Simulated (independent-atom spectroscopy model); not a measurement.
# X-ray reflectivity of Be / HfO₂ / Bi₂Se₃ / Al₂O₃

Calculated: specular X-ray reflectivity by Parratt recursion with Névot-Croce roughness and Henke factors; no beam divergence or background; θ is the grazing angle of incidence, not 2θ. Photon energy 10000 eV; layers from the top.

```csv
layer,density (g/cm³),thickness (nm),roughness of its top (nm)
Be,1.74,3.9,0.46
HfO₂,8.76,4.83,0.49
Bi₂Se₃,6.19,2.32,0.77
Al₂O₃,3.95,substrate,0.77
```

| θ (°) | log₁₀ R |
| --- | --- |
| 0.1 | -0.02 |
| 0.15 | -0.04 |
| 0.2 | -0.08 |
| 0.25 | -0.35 |
| 0.3 | -0.67 |
| 0.35 | -1.01 |
| 0.4 | -1.38 |
| 0.45 | -1.76 |
| 0.5 | -2.12 |
| 0.55 | -2.43 |
| 0.6 | -2.69 |
| 0.65 | -2.89 |
| 0.7 | -3.02 |
| 0.75 | -3.12 |
| 0.8 | -3.21 |
| 0.85 | -3.30 |
| 0.9 | -3.40 |
| 0.95 | -3.49 |
| 1 | -3.58 |
| 1.05 | -3.67 |
| 1.1 | -3.78 |
| 1.15 | -3.93 |
| 1.2 | -4.11 |
| 1.25 | -4.34 |
| 1.3 | -4.59 |
| 1.35 | -4.86 |
| 1.4 | -5.08 |
| 1.45 | -5.23 |
| 1.5 | -5.30 |
| 1.55 | -5.29 |
| 1.6 | -5.25 |
| 1.65 | -5.20 |
| 1.7 | -5.19 |
| 1.75 | -5.21 |
| 1.8 | -5.27 |
| 1.85 | -5.37 |
| 1.9 | -5.50 |
| 1.95 | -5.66 |
| 2 | -5.83 |
| 2.05 | -6.02 |
| 2.1 | -6.23 |
| 2.15 | -6.45 |
| 2.2 | -6.68 |
| 2.25 | -6.91 |
| 2.3 | -7.08 |
| 2.35 | -7.16 |
| 2.4 | -7.17 |
| 2.45 | -7.15 |
| 2.5 | -7.14 |
| 2.55 | -7.14 |

The reflectivity stays below one half from 0.25° on. Away from its ends the grid shows 2 minima deeper than 0.02 in log₁₀ R, and log₁₀ R is -7.1 at 2.55°.
